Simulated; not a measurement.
# How far is this CsI₄ from the hull?

All numbers below come from an electronic-structure code, DFT PBE, scalar-relativistic, plane waves, PAW. Settings: cutoff 420 eV, Γ-centred meshes spaced at most about 0.3 Å⁻¹, and about 0.25 Å⁻¹ or finer for metals (2π included), Gaussian smearing. No spin polarisation.

Energies over the elements count from the elements' standard structures at the same level, with no fitted energy shifts.

Temperature and zero-point effects are left out. No dispersion correction is applied, so the spacing and binding between layers, chains or molecules are poorly described (I4/mmm), and this can change margins and order among such cells. These runs have no spin–orbit coupling, which can matter for I. In I4/mmm an odd number of electrons in the primitive cell allows no gap without spin; a larger cell or a magnetic state could open one. A magnetic state wasn't ruled out in cells without spin, among them I4/mmm. The reference form of I is held partly by dispersion forces, which this level lacks.

The competitors are the elements and 4 reference phases of this chemical system (from databases or known types: Cs3I, CsI, CsI3, CsI4), relaxed at the same level; other known phases may be missing.

The candidate was reached from: NaGa4 type (I4/mmm).

```yaml
crystal:
  lattice:
    - [-2.44775, 2.44775, 10.01607]
    - [2.44775, -2.44775, 10.01607]
    - [2.44775, 2.44775, -10.01607]
  atoms:
    - { symbol: Cs, position: [0.00000, 0.00000, 0.00000] }
    - { symbol: I, position: [0.42046, 0.42046, 0.00000] }
    - { symbol: I, position: [0.57954, 0.57954, 0.00000] }
    - { symbol: I, position: [0.75000, 0.25000, 0.50000] }
    - { symbol: I, position: [0.25000, 0.75000, 0.50000] }
```

Problem. Is it stable, and against what?

Solution. Not the lowest form: another structure of the same formula lies lower. Its formation energy is -0.433 eV/atom. The lowest competing phase at this composition is this:

```json
{"phase": "CsI4", "space group": "P2_1/c (No. 14)", "source": "Materials Project", "share of atoms": "1.0000", "ΔE_f (eV/atom)": "-0.686"}
```

The candidate lies 0.25 eV/atom above this phase. The candidate matches no cell in the subsets of the Crystallography Open Database and the Materials Project at hand. The margin is far too high for a likely synthesis.
